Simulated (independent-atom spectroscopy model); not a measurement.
Calculated: angle-resolved photoelectron peak ratio of a uniform film on a substrate, with effective attenuation lengths from TPP-2M inelastic mean free paths (nominal band gaps) corrected for elastic scattering by the single-scattering albedo, Dirac-Hartree-Slater cross sections, magic-angle geometry in the dipole approximation. Angles are from the surface normal. Film Pd (11.46 g/cm³) on Si (2.33 g/cm³), photon energy 5414.7 eV, peaks Pd 2p3/2 (film) and Si 1s (substrate).

Attenuation lengths: 2.17 nm for the film peak in the film, 3.29 nm for the substrate peak in the film and 6.42 nm in the substrate.

Q: The model is R = R∞·[1 − exp(−d/(L_f cos θ))]/exp(−d/(L_s cos θ)), with L_f and L_s the lengths of the film and substrate peaks in the film, and R∞ = 2.097 the ratio of the two bulk signals. How thick is the film?

| emission angle (°) | film/substrate ratio |
| --- | --- |
| 0 | 1.00 |
| 10 | 1.02 |
| 20 | 1.07 |
| 30 | 1.17 |
| 40 | 1.35 |
| 45 | 1.47 |
| 50 | 1.64 |
| 55 | 1.87 |

A: d = 0.96 nm. At normal emission 1 − exp(−d/L_f) = 0.357 and exp(−d/L_s) = 0.747, which gives R ≈ 1.00.
